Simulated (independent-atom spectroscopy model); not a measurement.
Computed as the mass-weighted sum of elemental attenuation coefficients from the Elam tables.

**Question.** What fraction of a narrow beam of 511 keV photons passes 50 mm of CaB₂H₂O₇ (density 2.208 g/cm³)?

**Answer.** The formula mass is 175.7 g/mol (xraylib weights).

| element | atoms | mass fraction | μ/ρ (cm²/g) | product |
| --- | --- | --- | --- | --- |
| Ca | 1 | 0.2281 | 0.08765 | 0.01999 |
| B | 2 | 0.1230 | 0.07993 | 0.009835 |
| H | 2 | 0.0115 | 0.1713 | 0.001969 |
| O | 7 | 0.6374 | 0.08650 | 0.05513 |

The sum is μ/ρ = 0.08693 cm²/g, so μ = 0.1919 cm⁻¹ and the transmission is exp(−μt) = 0.383.
